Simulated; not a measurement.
K:
```yaml
crystal:
  lattice:
    - [2.39500, 1.38276, 11.59580]
    - [-2.39500, 1.38276, 11.59580]
    - [0.00000, -2.76551, 11.59580]
  atoms:
    - { symbol: K, position: [0.00000, 0.00000, 0.00000] }
    - { symbol: K, position: [0.77778, 0.77778, 0.77778] }
    - { symbol: K, position: [0.22222, 0.22222, 0.22222] }
```

Relaxed with r²SCAN. Special points in fractions of this cell's reciprocal vectors: Γ (0.000, 0.000, 0.000); T (0.500, 0.500, 0.500); H2 (0.824, 0.176, 0.500); H0 (0.500, -0.176, 0.176); L (0.500, 0.000, 0.000); S0 (0.338, -0.338, 0.000); S2 (0.662, 0.000, 0.338); F (0.500, 0.000, 0.500).

Task: List the band energies nearest the Fermi level at these points for the unnamed program at the r²SCAN level (PAW).

Result: In eV from the Fermi level; about four levels below and three above (degenerate sets whole), none deeper than 8.9 eV; points with the same levels are listed once.

```json
[
 {"k": "Γ", "below": "-2.24 -0.93 -0.93", "above": "2.19 2.20 4.42 4.42"},
 {"k": "T", "below": "-1.90 -1.90", "above": "0.50 0.52 3.80"},
 {"k": "H2", "below": "–", "above": "0.84 0.93 1.02"},
 {"k": "L", "below": "–", "above": "0.21 0.22 0.84"},
 {"k": "S0", "below": "–", "above": "0.82 0.94 0.99"},
 {"k": "F", "below": "–", "above": "0.30 0.31 0.64"}
]
```

Space group R-3m (9R (Sm type)). The first step of the workflow began from a Materials Project structure, measured or hypothetical; the Crystallography Open Database copy checked does not list it. It is not the phase usual at ambient conditions (space group No. 229). Symmetry was held in the r²SCAN relaxation; its stability against distortions is not shown here.

Potentials: the later of the program's two PAW sets.
